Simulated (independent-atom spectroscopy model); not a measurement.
Simulated: refractive index n = 1 − δ + i β from Henke atomic scattering factors, independent atoms; the tables cover 30 eV to 30 keV.

The intended calculation: TbCrTeO₆, density 6.266 g/cm³, photon energy 9251.7 eV.

Q: This was typed. What does the program do?

```yaml
formula: Tb6CrTeO
density: 6.266   # g/cm3
photon_energy: 9251.7   # eV
```

A: It runs and returns δ = 1.185e-05, β = 2.041e-06. The atom counts were typed in reverse order, Tb₆CrTeO for TbCrTeO₆. The sound input gives δ = 1.295e-05 and β = 1.334e-06.
